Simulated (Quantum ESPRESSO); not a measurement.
K$_{2}$LiAlF$_{6}$, space group R-3m (No. 166):

```
AlK2LiF6
1.0
    2.77872     1.60429     9.08603
   -2.77872     1.60429     9.08603
    0.00000    -3.20859     9.08603
K Li Al F
4 2 2 12
Direct
  0.71895   0.71895   0.71895
  0.28105   0.28105   0.28105
  0.87233   0.87233   0.87233
  0.12767   0.12767   0.12767
  0.59716   0.59716   0.59716
  0.40284   0.40284   0.40284
  0.50000   0.50000   0.50000
  0.00000   0.00000   0.00000
  0.19258   0.19258   0.72879
  0.80741   0.80742   0.27121
  0.72879   0.19258   0.19259
  0.27121   0.80741   0.80741
  0.19259   0.72879   0.19259
  0.80741   0.27121   0.80741
  0.61018   0.16096   0.61018
  0.38982   0.83904   0.38982
  0.61018   0.61018   0.16096
  0.38982   0.38982   0.83904
  0.16096   0.61018   0.61018
  0.83904   0.38982   0.38982
```
The cell comes from the Materials Project (a computed structure). It is K2LiAlF6 in R-3m; whether this form has been observed was not checked. Stability against distortions was not tested. Forces on the atoms reach 0.32 eV/Å at this level.

| site | Wyckoff letter | site symmetry |
|---|---|---|
| K1 | c | 3m |
| K2 | c | 3m |
| Li | c | 3m |
| Al1 | b | -3m |
| Al2 | a | -3m |
| F1 | h | m |
| F2 | h | m |

Cores are frozen. Against all-electron runs on small test molecules, this scheme's |Vzz| missed by +10 % on K, −7 % on Al, −6 to +4 % (−29 % in KF) on F.

Where does symmetry force the field gradient to vanish or to be axial, and what does the PAW reconstruction of the field gradient on a scalar-relativistic PBE ground state (a modified build of Quantum ESPRESSO, JTH datasets) give?


| site | by symmetry | Vzz (a.u.) | η_Q |
|---|---|---|---|
| K1 | axial, η = 0 (an axis of order 3 or more) | 0.025 | 0.00 |
| K2 | axial, η = 0 (an axis of order 3 or more) | 0.029 | 0.00 |
| Li | axial, η = 0 (an axis of order 3 or more) | under 0.02 | – |
| Al1 | axial, η = 0 (an axis of order 3 or more) | -0.054 | 0.00 |
| Al2 | axial, η = 0 (an axis of order 3 or more) | under 0.02 | – |
| F1 | η is free | 0.705 | 0.00 |
| F2 | η is free | 0.551 | 0.26 |
